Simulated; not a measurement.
TiSi2 (Fddd), relaxed and computed with several functionals (plane waves, PAW).

| functional | a (Å) | c (Å) | V (Å³/atom) | ΔH_f (eV/atom) |
|---|---|---|---|---|
| PBE | 4.802 | 8.572 | 14.17 | -0.56 |
| r²SCAN | 4.775 | 8.530 | 13.96 | -0.52 |
| PBEsol | ___ | ___ | ___ | ___ |
| LDA | 4.723 | 8.444 | 13.50 | -0.66 |

What belongs in the gaps?


- PBEsol, a (Å): 4.756
- PBEsol, c (Å): 8.508
- PBEsol, V (Å³/atom): 13.79
- PBEsol, ΔH_f (eV/atom): -0.67

All cells were relaxed under the symmetry of their starts (and spin orders); stability against distortions was not tested throughout. Rows with no word on spin ran without spin polarisation.

Potentials: the later of the program's two PAW sets.

The program is a plane-wave DFT code.

Formation energies count from the lowest solids of the elements computed at the same level, not from gases.
